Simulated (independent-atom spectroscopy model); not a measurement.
Angle-resolved photoemission from 0.34 nm BaTiO₃ on Si

Simulated: angle-resolved photoelectron peak ratio of a uniform film on a substrate, with effective attenuation lengths from TPP-2M inelastic mean free paths (nominal band gaps) corrected for elastic scattering by the single-scattering albedo, Dirac-Hartree-Slater cross sections, magic-angle geometry in the dipole approximation. Angles are from the surface normal. Film BaTiO₃ (5.35 g/cm³) on Si (2.33 g/cm³), photon energy 9251.7 eV, peaks Ba 2p3/2 (film) and Si 1s (substrate).

Attenuation lengths: 5.49 nm for the film peak in the film, 9.43 nm for the substrate peak in the film and 12.1 nm in the substrate.

The ratio is R = R∞·[1 − exp(−d/(L_f cos θ))]/exp(−d/(L_s cos θ)), with L_f and L_s the first two lengths and R∞ = 1.341 the ratio of the bulk signals, which holds the third.

```
emission angle (°)  film/substrate ratio
                 0                0.0835
                10                0.0848
                20                0.0889
                30                0.0965
                40                 0.109
                45                 0.118
                50                 0.130
                55                 0.146
```
